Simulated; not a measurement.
Simulated powder pattern, neutron, λ = 1.5401 Å (kinematic, ideal powder, no thermal factors, coherent scattering alone; the 30 strongest lines at most, above 1 %, up to 2θ = 90°):

```tsv
2θ (°)	I/Imax (%)
32.95	2.6
38.23	4.2
42.95	100
51.34	75
62.37	15
65.78	14
69.11	27
72.37	43
78.71	3.3
84.92	1.9
```

The pattern belongs to a structure relaxed with plane-wave PAW PBEsol.

### Question
Which of these materials gives this?
A) NbN, rock salt
B) HfGe, P-6m2 (Hf on 1a, Ge on 1f)
C) HfO2, fluorite
D) Hf3N4, I-43d (Hf on 12a, N on 16c)

### Answer
D, Hf3N4, I-43d (Hf on 12a, N on 16c)

### Question
Give the lattice parameters.

### Answer
a = 6.651 Å.

The PBEsol relaxation kept the symmetry of its start. No spin polarisation was allowed. Spin–orbit coupling is left out wherever it is not named.

Potentials: the later of the program's two PAW sets.
